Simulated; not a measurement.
Write an input for a relaxation of cell shape and atoms at fixed volume of Cm2Te3 with PBE (scalar-relativistic), a cutoff of 420 eV (density cutoff 4 times that), a Γ-centred 6×6×6 mesh and Gaussian smearing of 0.05 eV, with collinear spin, starting moments 7.40, 7.40, 0.00, 0.00, 0.00 μB on the atoms in order. Stop at forces under 0.04 eV/Å and stress under 0.4 GPa, or after 40 steps. Forces, stress and eigenvalues are wanted, and also Löwdin populations. The structure:
```
CELL_PARAMETERS angstrom
2.2455183276 1.2964506109 10.7254774641
-2.2455183276 1.2964506109 10.7254774641
0.0000000000 -2.5929012219 10.7254774641
ATOMIC_POSITIONS crystal
Cm 0.3967318641 0.3967318641 0.3967318641
Cm 0.6032681359 0.6032681359 0.6032681359
Te 0.0000000000 0.0000000000 0.0000000000
Te 0.2193516311 0.2193516311 0.2193516311
Te 0.7806483689 0.7806483689 0.7806483689
```

```yaml
crystal:
  lattice:
    - [2.2455183276, 1.2964506109, 10.7254774641]
    - [-2.2455183276, 1.2964506109, 10.7254774641]
    - [0.0, -2.5929012219, 10.7254774641]
  atoms:
    - { symbol: Cm, position: [0.3967318641, 0.3967318641, 0.3967318641], spin: 7.4 }
    - { symbol: Cm, position: [0.6032681359, 0.6032681359, 0.6032681359], spin: 7.4 }
    - { symbol: Te, position: [0.0, 0.0, 0.0] }
    - { symbol: Te, position: [0.2193516311, 0.2193516311, 0.2193516311] }
    - { symbol: Te, position: [0.7806483689, 0.7806483689, 0.7806483689] }
basis:
  ecutwfc: 420
  ecutrho_ratio: 4
kpoints:
  mp_grid: { grid: [6, 6, 6] }
hamiltonian:
  xc: pbe
scf:
  occupations: { method: gaussian, width: 0.05 }
output:
  forces: true
  stress: true
  eigenvalues: true
  populations: true
magnetization:
  spin_polarized: true
relax:
  f_tol: 0.04
  max_steps: 40
  cell: { stress_tol: 0.4, fix: [volume] }
```

Run as written, it has 84 valence electrons, 3661 plane waves at Γ (in the final cell), 12 symmetry operations and 32 irreducible k-points; it took 31 SCF iterations in all. It took about 4 core-minutes on a shared host.

The structure was built from a prototype; whether the compound forms in it isn't claimed.
